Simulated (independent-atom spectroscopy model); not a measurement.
## Ion backscattering of KNa₂P₃O₉

Material: KNa₂P₃O₉, density 2.523 g/cm³ (from a DFT-relaxed cell). Calculated for a thin film: kinematic factor at the mean atomic weight, Rutherford cross section in the laboratory frame with L'Ecuyer screening, area = atoms × cross section. Energy loss, isotope splitting and nuclear resonances are left out, resolution is ideal, and atoms about as light as the ion give no peak.

Input settings:

```yaml
task: "rbs"
elements: ["K", "Na", "P", "O"]
counts: [1, 2, 3, 9]
density: 2.523   # g/cm^3
ion: "He"
ion_energy: 2.0   # MeV
scattering_angle: 170   # deg
```

Conditions: 2 MeV ⁴He ions, scattering angle 170°.

| energy (keV) | assignment | relative intensity | kinematic factor | cross section (b/sr) |
| --- | --- | --- | --- | --- |
| 725 | O | 77.7 | 0.3625 | 0.0741 |
| 995 | Na | 34.9 | 0.4974 | 0.150 |
| 1194 | P | 100.0 | 0.5970 | 0.286 |
| 1330 | K | 54.1 | 0.6651 | 0.464 |

Task: How do the shares of the listed intensity compare with the atomic fractions?

Result: P: 37.5 % of the intensity, 20.0 % of the atoms; O: 29.1 % of the intensity, 60.0 % of the atoms; K: 20.3 % of the intensity, 6.7 % of the atoms; Na: 13.1 % of the intensity, 13.3 % of the atoms. The Rutherford cross section grows roughly as Z².
